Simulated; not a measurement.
Cd4TeSe3 in space group Pmm2 (No. 25; Pearson symbol oP8) at seven volumes, r²SCAN in a plane-wave PAW code, shape and atoms relaxed at each. One row is withheld.

```json
[
 {"V (Å³/atom)": "27.610", "P (GPa)": "5.64", "gap on the k-mesh (eV)": "1.06"},
 {"V (Å³/atom)": "28.520", "P (GPa)": "3.44", "gap on the k-mesh (eV)": "0.99"},
 {"V (Å³/atom)": "29.431", "P (GPa)": "1.58", "gap on the k-mesh (eV)": "0.92"},
 {"V (Å³/atom)": "30.341", "P (GPa)": "0.00", "gap on the k-mesh (eV)": "0.85"},
 {"V (Å³/atom)": "31.251", "P (GPa)": "-1.33", "gap on the k-mesh (eV)": "0.79"},
 {"V (Å³/atom)": "32.161", "P (GPa)": "?", "gap on the k-mesh (eV)": "?"},
 {"V (Å³/atom)": "33.072", "P (GPa)": "-3.41", "gap on the k-mesh (eV)": "0.67"}
]
```

Question: Fit the shown pressures and predict the withheld one.

Answer: Third-order Birch–Murnaghan: P = (3/2)B₀(x^(7/2) − x^(5/2))[1 + (3/4)(B′ − 4)(x − 1)] with x = (V₀/V)^(2/3). Least squares on the six rows gives V₀ = 30.343 Å³/atom, B₀ = 48.17 GPa, B′ = 4.56. At V = 32.161, x = 0.9620 and P = -2.46 GPa. The run itself gave -2.46 GPa.

Question: Do the same for the gap.

Answer: A parabola in y = ln(V/V₀) gives E_g = 0.85 + (-2.2)y + (0)y² eV; at y = 0.0582 that is 0.72 eV. The run gave 0.72 eV.

The first step of the workflow began from a Materials Project structure, measured or hypothetical; the Crystallography Open Database copy checked does not list it. Whether it is the stable phase at ambient conditions was not checked. Symmetry was held in the r²SCAN relaxation; its stability against distortions is not shown here. Scalar-relativistic: spin–orbit coupling is off unless named, which matters more the heavier the elements.

Potentials: the later of the program's two PAW sets.
